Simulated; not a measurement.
# Al₂Cu and its competing phases

These are results of DFT PBE, scalar-relativistic, plane waves, PAW, not measurements. Settings: cutoff 420 eV, Γ-centred meshes spaced at most about 0.3 Å⁻¹, and about 0.25 Å⁻¹ or finer for metals (2π included), Gaussian smearing. No spin polarisation.

Energies over the elements count from the elements' standard structures at the same level, with no fitted energy shifts.

All energies are static (0 K, no zero-point motion).

The competitors are the elements and 6 reference phases of this chemical system (from databases or known types: Al2Cu, Al3Cu, Al3Cu2, Al4Cu9, AlCu, AlCu3), relaxed at the same level; other known phases may be missing.

The candidate was reached from: Al and Cu ordered on hcp sites.

```cif
data_structure
_symmetry_space_group_name_H-M 'Cmcm'
_symmetry_Int_Tables_number 63
_cell_length_a 8.2819
_cell_length_b 4.6765
_cell_length_c 4.5745
_cell_angle_alpha 90.000
_cell_angle_beta 90.000
_cell_angle_gamma 90.000
_cell_volume 177.17
loop_
_atom_site_label
_atom_site_type_symbol
_atom_site_symmetry_multiplicity
_atom_site_Wyckoff_symbol
_atom_site_fract_x
_atom_site_fract_y
_atom_site_fract_z
_atom_site_occupancy
Al1 Al 8 g 0.66111 0.68735 0.25000 1
Cu1 Cu 4 c 0.00000 0.67504 0.25000 1
```

Question: Where does it stand against these competitors?

Answer: Not the lowest form: another structure of the same formula lies lower. Its formation energy is -0.030 eV/atom. The lowest competing phase at this composition is this:

```csv
phase,space group,source,share of atoms,ΔE_f (eV/atom)
Al2Cu,Fm-3m (No. 225),Materials Project,1.0000,-0.185
```

The candidate lies 155 meV/atom above this phase. The candidate matches no cell in the subsets of the Crystallography Open Database and the Materials Project at hand. It is metastable at best. Whether it is a true minimum wasn't tested by phonons. The Crystallography Open Database lists this formula in another space group (No. 140).
